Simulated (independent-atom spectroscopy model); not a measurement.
Calculated thin-foil intensities (RBEB ionisation, xraylib yields and rates) for an ideal detector. Only a fixed set of main lines is modelled (Kα, Kβ; from Sc Lℓ, Lη, Lα, Lβ1-4,6,15, Lγ1-3; from Gd Mα and Mβ, which are rough), and Siegbahn partners within 80 eV are merged at their weighted mean. Lines under 0.5 % are left out. Conditions: 200 keV beam, spectrum up to 10 keV.

Q: Every element of the compound shows at least one peak. Which elements are present, and in what ratio?

| energy (keV) | relative intensity |
| --- | --- |
| 1.522 | 58.1 |
| 1.570 | 15.0 |
| 2.622 | 100.0 |
| 2.816 | 8.1 |
| 3.795 | 1.2 |
| 4.285 | 32.2 |
| 4.620 | 14.4 |
| 4.690 | 5.7 |
| 4.935 | 4.9 |
| 5.281 | 2.2 |
| 5.549 | 1.3 |
| 6.545 | 1.5 |
| 7.411 | 34.8 |
| 8.313 | 2.8 |
| 8.402 | 14.6 |
| 8.537 | 3.8 |
| 8.757 | 5.9 |
| 9.780 | 2.6 |

In this model the signal per atom, relative to the largest, is 1.00 for the peak at 1.522, 0.574 for the peak at 2.622, 0.553 for the peak at 4.285.

A: CsYbCl₃. Assignments: 1.522 Yb Mα1,2, 1.570 Yb Mβ, 2.622 Cl Kα1,2, 2.816 Cl Kβ1,3, 3.795 Cs Lℓ, 4.285 Cs Lα1,2, 4.620 Cs Lβ1, 4.690 Cs Lβ3,4, 4.935 Cs Lβ2,15, 5.281 Cs Lγ1, 5.549 Cs Lγ2,3, 6.545 Yb Lℓ, 7.411 Yb Lα1,2, 8.313 Yb Lβ4, 8.402 Yb Lβ1, 8.537 Yb Lβ3, 8.757 Yb Lβ2,15, 9.780 Yb Lγ1. Intensity over signal per atom gives Yb 58.1/1.00 ≈ 58, Cl 100.0/0.574 ≈ 170, Cs 32.2/0.553 ≈ 58, in the ratio 1 : 3 : 1.
